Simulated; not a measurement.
In DFT-PBE with PAW potentials, CoW in the rock salt structure (Fm-3m) relaxes to a = 4.876 Å. Co has 6 nearest neighbours from 2.44 Å (octahedral). Against the elements it lies at 0.84 eV/atom, with no fitted shifts.

Electronic character: metallic (no gap). Gap from PBE with spin–orbit coupling: none (metallic). The magnetic state found is non-magnetic (starting moments vanished).

The bulk modulus is 2330 kbar.

The start of the workflow was typed in or built on a structure type; neither database checked (COD, Materials Project) lists it. Its standing as an ambient phase is unchecked. Symmetry was held in the PBE relaxation; its stability against distortions is not shown here. The workflow began spin-polarised and lost its moments. Its formation energy is positive at this level, so the cell may be metastable or incomplete. The references are the lowest solids computed at this level, not always the standard phases. Spin–orbit coupling is left out wherever it is not named.

Potentials: the later of the program's two PAW sets.
